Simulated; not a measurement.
Relaxed-ion elastic tensor of La (fcc (Cu type), Fm-3m) in GPa (Voigt order), plane-wave PAW r²SCAN; density 6.28 g/cm³, 36.76 Å³ per atom.

```
      1     2     3     4     5     6
-  ----  ----  ----  ----  ----  ----
1  32.0  18.1  18.1   0.0   0.0   0.0
2  18.1  32.0  18.1   0.0   0.0   0.0
3  18.1  18.1  32.0   0.0   0.0   0.0
4   0.0   0.0   0.0  17.1   0.0   0.0
5   0.0   0.0   0.0   0.0  17.1   0.0
6   0.0   0.0   0.0   0.0   0.0  17.1
```

Task: Is the crystal mechanically stable?

Result: Yes: the smallest eigenvalue of C is 13.9 GPa.

Task: Work out the Voigt, Reuss and Hill averages.

Result: K_V = 22.7, K_R = 22.7, K_H = 22.7; G_V = 13.0, G_R = 10.8, G_H = 11.9 GPa.

Task: Give Young's modulus, Poisson's ratio, Pugh's ratio and the universal anisotropy index.

Result: E = 9KG/(3K + G) = 30.4 GPa; ν = 0.28; K/G = 1.91 (ductile by the Pugh limit of 1.75); A_U = 5G_V/G_R + K_V/K_R − 6 = 1.04.

Task: Estimate the sound speeds and the Debye temperature.

Result: v_l = √((K + 4G/3)/ρ) = 2480 m/s, v_t = √(G/ρ) = 1380 m/s, mean 1530 m/s; Θ = (h/k)(3n/4πV)^(1/3) v_m = 137 K.

Task: Give the Zener ratio and Young's modulus along [100], [110] and [111].

Result: A = 2C44/(C11 − C12) = 2.46; 1/E = S11 − 2(S11 − S12 − S44/2)Γ with Γ = 0, 1/4, 1/3 gives 18.9, 31.7, 41.0 GPa.

Task: Solve the Christoffel equation for the three sound speeds along [100], [110], [111].

Result: Eigenvalues of C_ijkl n_j n_l equal ρv². In km/s, slowest first: [100] 1.65, 1.65, 2.26; [110] 1.05, 1.65, 2.59; [111] 1.28, 1.28, 2.69.

This is a known high-temperature phase of the composition, computed here at zero pressure and temperature. Symmetry was held in the r²SCAN relaxation; its stability against distortions is not shown here. As this level gives no gap, shear constants depend on the k-mesh and smearing (Fermi–Dirac, 0.1 eV here). Scalar-relativistic: spin–orbit coupling is off unless named, which matters more the heavier the elements.

Potentials: the later of the program's two PAW sets.
